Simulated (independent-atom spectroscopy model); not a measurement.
**X-ray reflectivity of Sn / WO₃ / Al₂O₃**

Model calculation of the specular X-ray reflectivity by Parratt recursion with Névot-Croce roughness and Henke factors; no beam divergence or background; θ is the grazing angle of incidence, not 2θ. Photon energy 8047.8 eV; layers from the top.

| layer | density (g/cm³) | thickness (nm) | roughness of its top (nm) |
| --- | --- | --- | --- |
| Sn | 7.03 | 12.9 | 0.11 |
| WO₃ | 6.85 | 6.69 | 0.82 |
| Al₂O₃ | 3.95 | substrate | 0.46 |

```tsv
θ (°)	log₁₀ R
0.1	-0.03
0.15	-0.04
0.2	-0.07
0.25	-0.09
0.3	-0.16
0.35	-0.35
0.4	-0.91
0.45	-1.23
0.5	-1.45
0.55	-1.93
0.6	-1.99
0.65	-1.92
0.7	-2.16
0.75	-2.62
0.8	-2.64
0.85	-2.52
0.9	-2.65
0.95	-2.97
1	-3.03
1.05	-2.94
1.1	-3.05
1.15	-3.34
1.2	-3.43
1.25	-3.28
1.3	-3.29
1.35	-3.52
1.4	-3.76
1.45	-3.67
1.5	-3.59
1.55	-3.71
1.6	-3.93
1.65	-3.95
1.7	-3.86
1.75	-3.91
1.8	-4.10
1.85	-4.21
1.9	-4.11
1.95	-4.09
2	-4.22
2.05	-4.38
```

The reflectivity stays below one half from 0.35° on. Away from its ends the grid shows 7 minima deeper than 0.02 in log₁₀ R, and log₁₀ R is -4.4 at 2.05°.
